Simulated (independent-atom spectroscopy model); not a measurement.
## Ion backscattering of Co₃SnO₈

Material: Co₃SnO₈, density 5.369 g/cm³ (from a DFT-relaxed cell). Simulated ion backscattering from a thin film (Rutherford cross sections with L'Ecuyer screening, mean atomic weights, no energy loss or resonances); ideal resolution, and atoms about as light as the ion give no peak.

Conditions: 0.1 MeV ¹H ions, scattering angle 165°.

```
energy (keV)  assignment  relative intensity  kinematic factor  cross section (b/sr)
        78.0           O                22.2            0.7805                  8.45
        93.5          Co                92.3            0.9350                  93.8
        96.7          Sn               100.0            0.9672                   305
```
